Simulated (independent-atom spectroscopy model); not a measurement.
Simulated for a thin foil from relativistic binary-encounter-Bethe cross sections with tabulated yields, Coster-Kronig feeding and branching; no absorption or detector response. Only a fixed set of main lines is modelled (Kα, Kβ; from Sc Lℓ, Lη, Lα, Lβ1-4,6,15, Lγ1-3; from Gd Mα and Mβ, which are rough), and Siegbahn partners within 80 eV are merged at their weighted mean. Lines under 0.5 % are left out. Conditions: 120 keV beam, spectrum up to 20 keV.

Task: Every element of the compound shows at least one peak. Which elements are present, and in what ratio?

```csv
energy (keV),relative intensity
0.743,2.4
0.760,0.62
0.851,32.6
0.868,9.0
0.940,1.7
2.270,55.8
2.362,29.2
2.622,100.0
2.816,8.1
7.472,31.9
8.265,4.3
8.953,1.6
10.172,3.2
10.268,28.2
11.931,1.4
12.213,10.8
12.269,6.0
12.390,1.5
14.291,2.2
```

In this model the signal per atom, relative to the largest, is 0.585 for the peak at 0.851, 1.00 for the peak at 2.270, 0.597 for the peak at 2.622.

Result: TlNiCl₃. Assignments: 0.743 Ni Lℓ, 0.760 Ni Lη, 0.851 Ni Lα1,2, 0.868 Ni Lβ1, 0.940 Ni Lβ3,4, 2.270 Tl Mα1,2, 2.362 Tl Mβ, 2.622 Cl Kα1,2, 2.816 Cl Kβ1,3, 7.472 Ni Kα1,2, 8.265 Ni Kβ1,3, 8.953 Tl Lℓ, 10.172 Tl Lα2, 10.268 Tl Lα1, 11.931 Tl Lβ4, 12.213 Tl Lβ1, 12.269 Tl Lβ2,15, 12.390 Tl Lβ3, 14.291 Tl Lγ1. Intensity over signal per atom gives Ni 32.6/0.585 ≈ 56, Tl 55.8/1.00 ≈ 56, Cl 100.0/0.597 ≈ 170, in the ratio 1 : 1 : 3.
